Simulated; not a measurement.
Here is the system:

CaZrN$_{2}$:
```cif
data_CaN2Zr
_chemical_formula_sum 'Ca1 Zr1 N2'
_space_group_name_H-M_alt 'P 1'
_space_group_IT_number 1
_cell_length_a 5.87080
_cell_length_b 5.87080
_cell_length_c 5.87080
_cell_angle_alpha 32.503
_cell_angle_beta 32.503
_cell_angle_gamma 32.503
loop_
_space_group_symop_operation_xyz
  'x, y, z'
loop_
_atom_site_label
_atom_site_type_symbol
_atom_site_fract_x
_atom_site_fract_y
_atom_site_fract_z
_atom_site_occupancy
Ca1 Ca 0.00000 0.00000 0.00000 1
Zr1 Zr 0.50000 0.50000 0.50000 1
N1 N 0.23853 0.23853 0.23853 1
N2 N 0.76147 0.76147 0.76147 1
```

This is the PBEsol-relaxed structure.

Question: All from DFT-PBEsol with PAW potentials, unless another level is named. Give the formation energy from the elements (no fitted shifts).

Answer: -1.65 eV/atom.

Question: What about the hole effective mass with spin–orbit coupling?

Answer: 0.32, 0.32, 0.78 mₑ (principal values).

Question: Give the band gap.

Answer: 0.37 eV (indirect).

Space group R-3m. The workflow started from a Materials Project entry (that database holds measured and hypothetical structures alike); the Crystallography Open Database copy checked does not list it. Whether it is the stable phase at ambient conditions was not checked. The PBEsol relaxation kept the symmetry of its start; of distortions, only those at the zone centre were tested. The run is not spin-polarised. The references are the lowest solids computed at this level, not always the standard phases (solids in place of the gases). Scalar-relativistic: spin–orbit coupling is off unless named, which matters more the heavier the elements.

Potentials: the later of the program's two PAW sets.
